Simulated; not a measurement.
## ThB in the rocksalt structure

Level of theory: DFT, r²SCAN, scalar-relativistic, no spin polarisation; plane waves to 500 eV with PAW datasets, Γ-centred 10×10×10 mesh, 0.05 eV Gaussian smearing. The datasets are the program's generated set soft_2.

```
Th B
1.0
     0.00000    2.76067    2.76067
     2.76067    0.00000    2.76067
     2.76067    2.76067    0.00000
Th B
1 1
Direct
  0.50000 0.50000 0.50000
  0.00000 0.00000 0.00000
```

This is a trial structure made by placing the elements on a prototype's sites, so it needn't be the stable form.

The cell above was scaled in volume, its shape and atoms being fixed by the lattice's symmetry. Energies are counted from the cell above.

The cell is relaxed to zero pressure at this level.

```json
{"V (Å³/atom)": "20.20", "ΔE (meV/atom)": "10.9", "P (GPa)": "4.3"}
{"V (Å³/atom)": "20.62", "ΔE (meV/atom)": "2.6", "P (GPa)": "2.0"}
{"V (Å³/atom)": "21.04", "ΔE (meV/atom)": "0.0", "P (GPa)": "0.0"}
{"V (Å³/atom)": "21.46", "ΔE (meV/atom)": "2.4", "P (GPa)": "-1.8"}
{"V (Å³/atom)": "21.88", "ΔE (meV/atom)": "9.5", "P (GPa)": "-3.6"}
{"V (Å³/atom)": "22.51", "ΔE (meV/atom)": "28.1", "P (GPa)": "-5.9"}
```

(1) What do the points give for the equilibrium volume, the bulk modulus and its pressure derivative (third-order Birch–Murnaghan)?

Answer:

(1) V0 = 21.04 Å³/atom, B0 = 97 GPa, B0′ = 3.6.

B0·V0 = 97.3 GPa × 21.04 Å³ = 12.77 eV/atom sets the scale: near the minimum ΔE ≈ ½ B0 V0 x², with x = V/V0 − 1, and a pressure of 1.0 GPa squeezes the volume by about 1 %. At the ends of the curve: x = −4.0 % predicts 10.3 meV/atom and the run gives 10.9; x = +7.0 % predicts 31.2 meV/atom and the run gives 28.1. The curve is steeper than the parabola on the compressed side and flatter on the expanded side: the bulk modulus rises with pressure.

No spin–orbit coupling, a notable omission for heavy elements. The cell is a metal with an odd number of electrons, and spin polarisation wasn't tried.

Time and hardware: 6 of the runs behind this (r2SCAN single point; inputs of 2 atoms) took 3 to 16 s of wall time each (median 3.3 s), on 2 threads (processor not recorded). The program was a development build.
